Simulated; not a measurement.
An input:

Input:
```yaml
crystal:
  lattice:
    - [3.4153010947, 0.0, 0.0]
    - [0.0, 3.4153010947, 0.0]
    - [0.0, 0.0, 3.4153010947]
  atoms:
    - { symbol: Y, position: [0.5, 0.5, 0.5] }
    - { symbol: Rh, position: [0.0, 0.0, 0.0] }
kpoints:
  mp_grid: { grid: [12, 12, 12] }
hamiltonian:
  xc: r2scan
  pseudopotentials: { kind: paw }
scf:
  occupations: { method: gaussian, width: 0.1 }
relax:
  f_tol: 0.01
  max_steps: 60
  cell: { stress_tol: 0.015 }
output: { eigenvalues: true }
```

Problem. How many symmetry operations and irreducible k-points will the run report?

Solution. 48 operations, 84 of 1728 k-points.

Problem. With a cutoff of 500 eV, how many plane waves at Γ?

Solution. 1021.

It took roughly 30 core-seconds on shared server cores.

Space group Pm-3m (CsCl type). The workflow started from a Materials Project entry (that database holds measured and hypothetical structures alike); the Crystallography Open Database files this formula in space group No. 221, but the cells were not matched. Its standing as an ambient phase is unchecked. The r²SCAN relaxation kept the symmetry of its start; its stability against distortions is not shown here. The run is not spin-polarised.

Potentials: the later of the program's two PAW sets.

The program is a plane-wave DFT code.
